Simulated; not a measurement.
With DFT-r²SCAN with PAW potentials, BAsO4 in the tetragonal phase (I-4; B on 2d, As on 2a, O on 8g) relaxes to a = 4.486 Å, c = 6.812 Å. B has 4 nearest neighbours from 1.47 Å (tetrahedral); As has 4 nearest neighbours from 1.69 Å (tetrahedral).

The Kohn–Sham gap is 5.52 eV (indirect). The valence maximum lies at N and the conduction minimum at Γ.

The first step of the workflow began from a Materials Project structure, measured or hypothetical; the Crystallography Open Database files this formula in space group No. 82, but the cells were not matched. Its standing as an ambient phase is unchecked. The cell was relaxed with r²SCAN under the symmetry of its start; whether a distortion lowers the energy is not shown. Spin–orbit coupling is left out wherever it is not named.

Potentials: the later of the program's two PAW sets.
